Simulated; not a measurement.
Given:

LaS (rock salt, Fm-3m), a = b = c = 5.882 Å, α = β = γ = 90.00°; the cell used has 2 atoms.

This is the PBE-relaxed structure.

All from the unnamed program at the PBE level (PAW), unless another level is named. Predict the electronic character.

metallic (no gap).

Predict the formation energy from the elements (no fitted shifts).

-2174 meV/atom.

Next, the density of states at the Fermi level?

0.67 states/eV per atom (mean over ±0.08 eV).

The workflow started from a Materials Project entry (that database holds measured and hypothetical structures alike); the Crystallography Open Database files this formula in space group No. 225, but the cells were not matched. Its standing as an ambient phase is unchecked. The PBE relaxation kept the symmetry of its start; whether a distortion lowers the energy is not shown. With an odd number of electrons in the cell and no spin polarisation, the count alone makes it a metal. The references are the lowest solids computed at this level, not always the standard phases. Spin–orbit coupling is left out wherever it is not named.

Potentials: the later of the program's two PAW sets.
